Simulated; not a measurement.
## Is this Ir3Rh structure a true minimum?

It was reached by relaxing an invented guess, and it needn't be the stable form of this composition.

Theory: DFT PBE, scalar-relativistic, plane waves, PAW. Plane waves to 420 eV, a k mesh through Γ of 16×16×6 on the computed 4-atom cell and Gaussian smearing (0.10 eV); no spin polarisation.

The cell below (4 atoms, space group P4/mmm (No. 123)) is relaxed within its symmetry.

```xyz
4
Lattice="2.7296 0.0000 0.0000 0.0000 2.7296 0.0000 0.0000 0.0000 7.7224" Properties=species:S:1:pos:R:3 pbc="T T T"
Ir    0.0000    0.0000    0.0000
Ir    1.3648    1.3648    5.7994
Ir    1.3648    1.3648    1.9230
Rh    0.0000    0.0000    3.8612
```

For the test a repeat of it with 8 atoms (edges 2.73, 5.46, 7.72 Å) was strained at random (σ = 1.5 % a component), the atoms were moved at random (σ = 0.10 Å), and all was relaxed again on a coarse 8×4×4 mesh (in the run’s order of axes) with 0.20 eV smearing, with no symmetry imposed.

These runs have no spin–orbit coupling, which can matter for Ir.

Q: Does it come back?

A: It returns, within 1 meV/atom of the unmoved cell on that mesh and with the same symmetry when read at 0.1 Å. So it is stable against the distortions that fit this cell and that this random move excites. Modes that don't fit the cell aren't tested.

Wall-clock times, where recorded: PBE single point (8 atoms), 19 s; PBE cell relaxation (2 runs, 4 to 8 atoms), 82 s to 6.8 min each. They ran on one thread of Arm Neoverse V2. The times give a sense of scale, and aren't a controlled comparison. The hosts were shared with other jobs. The program was a development build.
